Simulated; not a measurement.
# Computed frozen-phonon scan: SbO2 (space group C2/c)

Relaxed SbO₂ (space group C2/c):

```xyz
12
Lattice="5.9742 -2.4139 0.0000 5.9742 2.4139 0.0000 -1.4151 0.0000 5.1458" Properties=species:S:1:pos:R:3 pbc="T T T"
Sb     4.9128     1.0767     3.8594
Sb     5.6204    -1.0767     1.2865
Sb     2.9871     1.2069     0.0000
Sb     2.2795    -1.2069     2.5729
O      4.8120     0.4220     0.1630
O      5.7212    -0.4220     4.9828
O      6.4288     0.4220     2.4099
O      4.1044    -0.4220     2.7359
O      8.5202     0.2824     4.2931
O      2.0130    -0.2824     0.8527
O      1.3054     0.2824     3.4256
O      9.2278    -0.2824     1.7202
```

The atoms are displaced by Q × the pattern below (from a DFPT mode at Γ, largest move 1; Q in Å), at fixed cell.

| atom | x | y | z |
|---|---|---|---|
| Sb1 | 0.000 | 0.145 | 0.000 |
| Sb2 | 0.000 | 0.145 | 0.000 |
| Sb3 | 0.130 | 0.028 | 0.031 |
| Sb4 | -0.130 | 0.028 | -0.031 |
| O5 | -0.290 | -0.746 | -0.599 |
| O6 | -0.290 | -0.746 | -0.599 |
| O7 | 0.290 | -0.746 | 0.599 |
| O8 | 0.290 | -0.746 | 0.599 |
| O9 | -0.379 | 0.086 | 0.064 |
| O10 | -0.379 | 0.086 | 0.064 |
| O11 | 0.379 | 0.086 | -0.064 |
| O12 | 0.379 | 0.086 | -0.064 |

Calculation: LDA (plane waves to 420 eV, PAW, scalar-relativistic). k mesh 6×6×5 (Γ-centred), Fermi-Dirac smearing 0.05 eV. E stands for the smeared free energy. Stress and pressure are positive under compression. SbO2 was relaxed with its symmetry unable to fall. Spin-orbit coupling is left out, though Sb is heavy. This is one of several known forms of SbO2; the measured ambient cells at hand have space group No. 33. ΔE is measured from the undisplaced structure.

```json
[
 {"Q (Å)": "-0.180", "ΔE (eV/cell)": "0.560", "−dE/dQ from forces (eV/Å)": "6.236", "P (GPa)": "0.39"},
 {"Q (Å)": "-0.150", "ΔE (eV/cell)": "0.388", "−dE/dQ from forces (eV/Å)": "5.187", "P (GPa)": "0.26"},
 {"Q (Å)": "-0.120", "ΔE (eV/cell)": "0.248", "−dE/dQ from forces (eV/Å)": "4.144", "P (GPa)": "0.17"},
 {"Q (Å)": "-0.090", "ΔE (eV/cell)": "0.140", "−dE/dQ from forces (eV/Å)": "3.105", "P (GPa)": "0.09"},
 {"Q (Å)": "-0.060", "ΔE (eV/cell)": "0.062", "−dE/dQ from forces (eV/Å)": "2.068", "P (GPa)": "0.04"},
 {"Q (Å)": "-0.030", "ΔE (eV/cell)": "0.016", "−dE/dQ from forces (eV/Å)": "1.034", "P (GPa)": "0.01"},
 {"Q (Å)": "0.000", "ΔE (eV/cell)": "0.000", "−dE/dQ from forces (eV/Å)": "0.000", "P (GPa)": "0.00"},
 {"Q (Å)": "0.030", "ΔE (eV/cell)": "0.016", "−dE/dQ from forces (eV/Å)": "-1.034", "P (GPa)": "0.01"},
 {"Q (Å)": "0.060", "ΔE (eV/cell)": "0.062", "−dE/dQ from forces (eV/Å)": "-2.068", "P (GPa)": "0.04"},
 {"Q (Å)": "0.090", "ΔE (eV/cell)": "0.140", "−dE/dQ from forces (eV/Å)": "-3.105", "P (GPa)": "0.09"},
 {"Q (Å)": "0.120", "ΔE (eV/cell)": "0.248", "−dE/dQ from forces (eV/Å)": "-4.144", "P (GPa)": "0.17"},
 {"Q (Å)": "0.150", "ΔE (eV/cell)": "0.388", "−dE/dQ from forces (eV/Å)": "-5.187", "P (GPa)": "0.26"},
 {"Q (Å)": "0.180", "ΔE (eV/cell)": "0.560", "−dE/dQ from forces (eV/Å)": "-6.236", "P (GPa)": "0.39"}
]
```

What the scan shows:

```
Property                                                                                                             Result
-----------------------------------------------------------  --------------------------------------------------------------
Energy at Q = 0.180 Å                                                                                          560 meV/cell
Space group of the distorted cell                                                             C2 (No. 5), lowered from C2/c
Symmetry of the curve                                                                         even: the same for both signs
Shape of the curve                                           a single well with its minimum at or next to zero displacement
Harmonic wavenumber from the curvature (finite differences)                                                        335 cm⁻¹
Wavenumber by perturbation theory (DFPT, on another k mesh)                                                        335 cm⁻¹
```

The 13 points together took very roughly 8 core-minutes.

(A displaced cell: forces are minus the slopes of the energy, force constants its curvatures, and phonons follow from these.)
